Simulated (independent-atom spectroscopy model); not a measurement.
Ion backscattering of Li₄Co₃Ni₃Sb₂O₁₆

Material: Li₄Co₃Ni₃Sb₂O₁₆, density 5.281 g/cm³ (from a DFT-relaxed cell). Simulated ion backscattering from a thin film (Rutherford cross sections with L'Ecuyer screening, mean atomic weights, no energy loss or resonances); ideal resolution, and atoms about as light as the ion give no peak.

Input settings:

```yaml
task: "rbs"
elements: ["Li", "Co", "Ni", "Sb", "O"]
counts: [4, 3, 3, 2, 16]
density: 5.281   # g/cm^3
ion: "He"
ion_energy: 2.0   # MeV
scattering_angle: 170   # deg
```

Conditions: 2 MeV ⁴He ions, scattering angle 170°.

```csv
energy (keV),assignment,relative intensity,kinematic factor,cross section (b/sr)
147,Li,0.31,0.0733,0.00533
725,O,17.5,0.3625,0.0741
1525,Ni,45.1,0.7625,1.02
1527,Co,42.0,0.7634,0.947
1755,Sb,100.0,0.8776,3.38
```

Task: How do the shares of the listed intensity compare with the atomic fractions?

Result: Sb: 48.8 % of the intensity, 7.1 % of the atoms; Ni: 22.0 % of the intensity, 10.7 % of the atoms; Co: 20.5 % of the intensity, 10.7 % of the atoms; O: 8.5 % of the intensity, 57.1 % of the atoms; Li: 0.2 % of the intensity, 14.3 % of the atoms. The Rutherford cross section grows roughly as Z².
